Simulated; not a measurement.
**Computed scan of one atom of the cell: TiO2 (anatase)**

Starting cell, TiO2 (anatase):

```xyz
6
Lattice="-1.8849 1.8849 4.7759 1.8849 -1.8849 4.7759 1.8849 1.8849 -4.7759" Properties=species:S:1:pos:R:3 pbc="T T T"
Ti     0.0000     0.0000     4.7759
Ti     1.8849     0.0000     2.3879
O      0.0000     0.0000     2.7936
O      1.8849     0.0000     0.4057
O      1.8849     0.0000     4.3702
O      0.0000     0.0000     6.7581
```

In each cell atom 6 (O, nearest neighbour Ti at 1.928 Å; its periodic images, 3.77 Å or more away, move with it) moves by s·(0.577, 0.577, 0.577) (along Cartesian [111]), the rest being held.

Level of theory: PBEsol (plane waves to 420 eV, PAW, scalar-relativistic). k mesh 10×10×10 (Γ-centred), Fermi-Dirac smearing 0.05 eV. E stands for the smeared free energy. Stress and pressure are positive under compression. F∥ is the force on the atom along that direction. F⊥ is the part of the force across the line. TiO2 is run without spin polarisation. TiO2 was relaxed with its symmetry unable to fall. The zero of ΔE is the undisplaced structure.

```csv
s (Å),ΔE (meV/cell),P (GPa),F∥ (eV/Å),|F⊥| (eV/Å)
-0.190,194.7,2.75,2.104,1.139
-0.152,123.2,2.00,1.658,0.872
-0.114,68.5,1.35,1.223,0.626
-0.076,30.1,0.80,0.801,0.401
-0.038,7.4,0.35,0.394,0.193
0.000,0.0,0.00,0.000,0.000
0.038,7.3,-0.24,-0.382,0.183
0.076,28.9,-0.37,-0.753,0.361
0.114,64.4,-0.39,-1.118,0.540
0.152,113.8,-0.29,-1.479,0.727
0.190,176.9,-0.08,-1.841,0.931
```

Summary:

| Item | Value |
|---|---|
| Energy at s = 0.190 Å | 176.9 meV/cell |
| Force along the line at s = -0.190 Å | 2.10 eV/Å |
| Symmetry of the curve | not even: the negative side lies higher at ±0.190 Å |
| Shape of the curve | a single well with its minimum at or next to zero displacement |
| Force constant k = d²E/ds² at s = 0 (finite differences) | 10.2 eV/Å² |
| Harmonic estimate at the end of the scan | ½ks² = 184.0 meV/cell against the computed 176.9 meV/cell, so the well is close to harmonic there |

(For displaced atoms, the force is minus the slope of the energy, and its curvature is a force constant, which sets phonon frequencies.)
